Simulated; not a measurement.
ZnGeP₂ (chalcopyrite, I-42d) at seven volumes, the unnamed program at the PBEsol level (PAW), shape and atoms relaxed at each. One row is withheld.

```tsv
V (Å³/atom)	P (GPa)	gap on the k-mesh (eV)
17.923	9.72	0.91
18.513	5.92	0.97
19.104	2.71	1.02
19.695	-0.01	1.07
20.286	?	?
20.877	-4.26	0.98
21.468	-5.90	0.80
```

### Question
Fit the shown pressures and predict the withheld one.

### Answer
P = (3/2)B₀(x^(7/2) − x^(5/2))[1 + (3/4)(B′ − 4)(x − 1)] with x = (V₀/V)^(2/3). Least squares on the six rows gives V₀ = 19.693 Å³/atom, B₀ = 83.2 GPa, B′ = 4.56. At V = 20.286, x = 0.9804 and P = -2.31 GPa. The run itself gave -2.31 GPa.

### Question
Do the same for the gap.

### Answer
A parabola in y = ln(V/V₀) gives E_g = 1.05 + (-0.5)y + (-24)y² eV; at y = 0.0297 that is 1.02 eV. The run gave 1.11 eV, so one smooth curve does not hold; the edges may move to other bands or points.

The PBEsol relaxation kept the symmetry of its start. Spin–orbit coupling is left out wherever it is not named.

Potentials: the later of the program's two PAW sets.
